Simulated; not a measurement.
ZnO (wurtzite, P6_3mc) at seven volumes, plane-wave PAW r²SCAN, shape and atoms relaxed at each. One row is withheld.

```json
[
 {"V (Å³/atom)": "10.746", "P (GPa)": "17.43", "gap on the k-mesh (eV)": "1.38"},
 {"V (Å³/atom)": "11.100", "P (GPa)": "10.65", "gap on the k-mesh (eV)": "1.33"},
 {"V (Å³/atom)": "11.454", "P (GPa)": "4.90", "gap on the k-mesh (eV)": "1.28"},
 {"V (Å³/atom)": "11.808", "P (GPa)": "0.01", "gap on the k-mesh (eV)": "1.24"},
 {"V (Å³/atom)": "12.163", "P (GPa)": "?", "gap on the k-mesh (eV)": "?"},
 {"V (Å³/atom)": "12.517", "P (GPa)": "-7.68", "gap on the k-mesh (eV)": "1.15"},
 {"V (Å³/atom)": "12.871", "P (GPa)": "-10.69", "gap on the k-mesh (eV)": "1.10"}
]
```

Q: Fit the shown pressures and predict the withheld one.

A: P = (3/2)B₀(x^(7/2) − x^(5/2))[1 + (3/4)(B′ − 4)(x − 1)] with x = (V₀/V)^(2/3). Least squares on the six rows gives V₀ = 11.809 Å³/atom, B₀ = 150 GPa, B′ = 4.41. At V = 12.163, x = 0.9805 and P = -4.15 GPa. The run itself gave -4.15 GPa.

Q: Do the same for the gap.

A: A parabola in y = ln(V/V₀) gives E_g = 1.24 + (-1.5)y + (0)y² eV; at y = 0.0295 that is 1.19 eV. The run gave 1.19 eV.

Symmetry was held in the r²SCAN relaxation; phonons on a q-mesh show no instability.

Potentials: the later of the program's two PAW sets.
